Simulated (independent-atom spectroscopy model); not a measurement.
# DyCr₂Si₂C: X-ray fluorescence

Material: DyCr₂Si₂C, density 6.706 g/cm³ (from a DFT-relaxed cell). Calculated with the Sherman equation for a thick sample under monochromatic light: primary fluorescence only, ideal detector. Only a fixed set of main lines is modelled (Kα, Kβ; from Sc Lℓ, Lη, Lα, Lβ1-4,6,15, Lγ1-3; from Gd Mα and Mβ, which are rough), and Siegbahn partners within 80 eV are merged at their weighted mean. Lines under 1 keV or 0.3 % are left out.

Conditions: 8.048 keV photons, incidence 45°, take-off 45° from the surface.

| energy (keV) | assignment | relative intensity | depth (μm) |
| --- | --- | --- | --- |
| 1.291 | Dy Mα1,2 | 0.74 | 0.44 |
| 1.740 | Si Kα1,2 | 0.42 | 0.34 |
| 5.412 | Cr Kα1,2 | 100.0 | 2.3 |
| 5.743 | Dy Lℓ | 3.6 | 2.4 |
| 5.947 | Cr Kβ1,3 | 14.3 | 2.5 |
| 6.491 | Dy Lα1,2 | 72.5 | 2.1 |
| 7.374 | Dy Lβ6 | 0.85 | 2.4 |
| 7.636 | Dy Lβ2,15 | 15.2 | 2.5 |

The depth is the 1/e sampling depth of each line in this geometry.

No peak is listed for C: its lines are not excited, lie outside the range or fall under the cut.
